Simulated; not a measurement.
HfO₂:
```cif
data_Hf4O8
_chemical_formula_sum 'Hf4 O8'
_space_group_name_H-M_alt 'Pca21'
_space_group_IT_number 29
_space_group_name_Hall 'P 2c -2ac'
_cell_length_a 5.18134
_cell_length_b 4.97573
_cell_length_c 4.99604
_cell_angle_alpha 90.000
_cell_angle_beta 90.000
_cell_angle_gamma 90.000
loop_
_atom_site_label
_atom_site_type_symbol
_atom_site_symmetry_multiplicity
_atom_site_Wyckoff_symbol
_atom_site_fract_x
_atom_site_fract_y
_atom_site_fract_z
_atom_site_occupancy
Hf1 Hf 4 a 0.03292 0.26805 0.24318 1
O1 O 4 a 0.36896 0.07309 0.37887 1
O2 O 4 a 0.23549 0.54147 0.49095 1
```

Relaxed at zero pressure with DFT-LDA with PAW potentials.

**Question.** The volume is lowered by 6 % and shape and atoms relax at that volume. What pressure results, and how do the axes share the change?

**Answer.** 15.8 GPa; a -1.5 %, b -2.0 %, c -2.7 %; the energy rises by 31 meV/atom.

**Question.** The gap sampled on the k-mesh is 4.35 eV before. And after?

**Answer.** 4.56 eV.

**Question.** Give the new structure.

**Answer.** 
Space group Pca2₁ (No. 29); a = 5.1050 Å, b = 4.8779 Å, c = 4.8621 Å, α = β = γ = 90.00°

```
atom  site  symmetry       x       y       z
----  ----  --------  ------  ------  ------
Hf      4a         1  0.0340  0.2701  0.2506
O       4a         1  0.3820  0.0875  0.3629
O       4a         1  0.2432  0.5492  0.4995
```

The phase is kept; no other phase was compared at this pressure.

Space group Pca2_1. The LDA relaxation kept the symmetry of its start; phonons on a q-mesh show no instability. No spin polarisation was allowed. Scalar-relativistic: spin–orbit coupling is off unless named, which matters more the heavier the elements.

Potentials: the later of the program's two PAW sets.
